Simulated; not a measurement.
Consider the following.

Ge2BP:
```yaml
crystal:
  lattice:
    - [1.79206, 1.03464, 5.99290]
    - [-1.79206, 1.03464, 5.99290]
    - [0.00000, -2.06929, 5.99290]
  atoms:
    - { symbol: B, position: [0.00022, 0.00022, 0.00022] }
    - { symbol: P, position: [0.89229, 0.89229, 0.89229] }
    - { symbol: Ge, position: [0.49769, 0.49769, 0.49769] }
    - { symbol: Ge, position: [0.35977, 0.35977, 0.35977] }
```

This is the PBEsol-relaxed structure.

Q: All from DFT-PBEsol with PAW potentials, unless another level is named. Estimate the highest zone-centre frequency.

A: 645 cm⁻¹.

Q: Give the bulk modulus (Birch–Murnaghan fit).

A: 98.8 GPa.

Space group R3m. The start of the workflow was typed in or built on a structure type; neither database checked (COD, Materials Project) lists it. Whether it is the stable phase at ambient conditions was not checked. The PBEsol relaxation kept the symmetry of its start; its stability against distortions is not shown here. As this level gives no gap, phonon frequencies hold no LO–TO term and depend on the k-mesh and smearing (Fermi–Dirac, 0.1 eV here).

Potentials: the earlier of the program's two PAW sets. The files were generated under PBE; for other functionals the program regenerates the frozen cores, and for LDA and PBEsol the local potential too.
